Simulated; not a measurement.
The relaxed structure here is a generated cell of Fe: the first start was made by placing the elements on the sites of a structure type, and the end was not matched to a known phase here, so it may be hypothetical. Known forms of Fe include space group No. 229.

One stationary structure of Fe. Level of theory: PBE (plane waves to 420 eV, PAW, scalar-relativistic).

```xyz
2
Lattice="0.0000 2.4369 2.4369 2.4369 0.0000 2.4369 2.4369 2.4369 0.0000" Properties=species:S:1:pos:R:3 pbc="T T T"
Fe     1.2184     1.2184     1.2184
Fe     0.0000     0.0000     0.0000
```

**Question.** Determine the symmetry and give the standard cell with its independent sites.

**Answer.** Space group Fd-3m, origin choice 1 (No. 227); a = b = c = 4.874 Å, α = β = γ = 90.00°

```json
[
 {"atom": "Fe", "site": "8b", "symmetry": "-43m", "x": "0.5000", "y": "0.5000", "z": "0.5000"}
]
```

This is the diamond type. Site 8a at (0, 0, 0) describes the same structure with the origin shifted by half the cell's body diagonal, so either answer is right.

**Question.** Give the shortest distances between elements (the closest pairs, up to four, under 3.6 Å).

**Answer.** Fe–Fe 2.11 Å.

```yaml
volume_per_atom: 14.47 Å³
density: 6.41 g/cm³
band_gap: zero (metallic)
Density of states at the Fermi level: about 1.3 states/eV/atom (0.05 eV Fermi–Dirac broadening, 16×16×16 k-mesh)
magnetic_moment: zero (the starting moments vanished)
```

No spin polarisation in the result: the starting moments vanished. A magnetic state may lie lower.

The run could not lose the symmetry of its start: the end is stationary, and may be a saddle point rather than a minimum.

All atoms sit on sites fixed by symmetry, so only the cell could relax.
